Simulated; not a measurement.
CuI (zinc blende, F-43m) at seven volumes, plane-wave PAW PBE, scaled uniformly. One row is withheld.

```json
[
 {"V (Å³/atom)": "25.552", "P (GPa)": "4.71", "gap on the k-mesh (eV)": "1.37"},
 {"V (Å³/atom)": "26.395", "P (GPa)": "2.84", "gap on the k-mesh (eV)": "1.27"},
 {"V (Å³/atom)": "27.237", "P (GPa)": "1.29", "gap on the k-mesh (eV)": "1.18"},
 {"V (Å³/atom)": "28.079", "P (GPa)": "0.00", "gap on the k-mesh (eV)": "1.10"},
 {"V (Å³/atom)": "28.922", "P (GPa)": "?", "gap on the k-mesh (eV)": "?"},
 {"V (Å³/atom)": "29.764", "P (GPa)": "-1.95", "gap on the k-mesh (eV)": "0.96"},
 {"V (Å³/atom)": "30.607", "P (GPa)": "-2.68", "gap on the k-mesh (eV)": "0.90"}
]
```

**Question.** Fit the shown pressures and predict the withheld one.

**Answer.** P = (3/2)B₀(x^(7/2) − x^(5/2))[1 + (3/4)(B′ − 4)(x − 1)] with x = (V₀/V)^(2/3). Least squares on the six rows gives V₀ = 28.081 Å³/atom, B₀ = 39.0 GPa, B′ = 5.23. At V = 28.922, x = 0.9805 and P = -1.07 GPa. The run itself gave -1.06 GPa.

**Question.** Do the same for the gap.

**Answer.** A parabola in y = ln(V/V₀) gives E_g = 1.10 + (-2.6)y + (3)y² eV; at y = 0.0295 that is 1.03 eV. The run gave 1.03 eV.

The PBE relaxation kept the symmetry of its start; phonons on a q-mesh show no instability. No spin polarisation was allowed. Spin–orbit coupling is left out wherever it is not named.

Potentials: the later of the program's two PAW sets.
